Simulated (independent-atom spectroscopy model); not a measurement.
Calculated: specular X-ray reflectivity by Parratt recursion with Névot-Croce roughness and Henke factors; no beam divergence or background; θ is the grazing angle of incidence, not 2θ. Photon energy 6930.3 eV (λ = 1.7890 Å).

Problem. A film of C lies on Si (density 2.33 g/cm³, roughness 0.1 nm). What thickness, density and surface roughness give this curve?

(θ (°), log₁₀ R): (0.080, 0.00), (0.110, 0.00), (0.140, 0.00), (0.170, 0.00), (0.200, 0.00), (0.230, -0.01), (0.260, -0.76), (0.290, -0.83), (0.320, -1.38), (0.350, -1.54), (0.380, -1.62), (0.410, -1.90), (0.440, -2.14), (0.470, -2.15), (0.500, -2.23), (0.530, -2.45), (0.560, -2.63), (0.590, -2.62), (0.620, -2.65), (0.650, -2.83), (0.680, -3.00), (0.710, -3.01), (0.740, -3.00), (0.770, -3.11), (0.800, -3.30), (0.830, -3.35), (0.860, -3.31), (0.890, -3.36), (0.920, -3.52), (0.950, -3.64), (0.980, -3.61), (1.010, -3.59), (1.040, -3.69), (1.070, -3.86), (1.100, -3.89), (1.130, -3.83), (1.160, -3.86), (1.190, -4.01), (1.220, -4.13), (1.250, -4.09), (1.280, -4.05), (1.310, -4.14), (1.340, -4.29), (1.370, -4.33), (1.400, -4.26), (1.430, -4.27), (1.460, -4.40), (1.490, -4.53), (1.520, -4.49), (1.550, -4.44), (1.580, -4.50), (1.610, -4.66), (1.640, -4.72), (1.670, -4.64), (1.700, -4.62), (1.730, -4.73), (1.760, -4.88), (1.790, -4.86), (1.820, -4.78), (1.850, -4.82)

Solution. The curve was made with thickness 36.8 nm, density 2.18 g/cm³ and roughness 0.31 nm. In a fit the fringe spacing fixes the thickness, the fringe contrast the density (the film is lighter than the substrate, whose critical angle can dominate), and the decay at high angle the roughness. Three successive clear minima on this grid, from 1.49° to 1.76°, give λ/(2Δsin θ) ≈ 38 nm without a refraction correction.
